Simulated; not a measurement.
BP in space group P6_222 (No. 180; B on 3d, P on 3c) at seven volumes, the unnamed program at the PBE level (PAW), shape and atoms relaxed at each. One row is withheld.

```tsv
V (Å³/atom)	P (GPa)
9.879	19.47
10.205	11.99
10.530	5.54
10.856	-0.01
11.182	?
11.508	-8.91
11.833	-12.45
```

Question: Fit the shown pressures and predict the withheld one.

Answer: P = (3/2)B₀(x^(7/2) − x^(5/2))[1 + (3/4)(B′ − 4)(x − 1)] with x = (V₀/V)^(2/3). Least squares on the six rows gives V₀ = 10.856 Å³/atom, B₀ = 171 GPa, B′ = 3.96. At V = 11.182, x = 0.9805 and P = -4.77 GPa. The run itself gave -4.79 GPa.

A made-up cell: these elements were put on the sites of a structure type; neither database checked (COD, Materials Project) lists it. It is not the phase usual at ambient conditions (space group No. 216). Symmetry was held in the PBE relaxation; its stability against distortions is not shown here.

Potentials: the later of the program's two PAW sets.
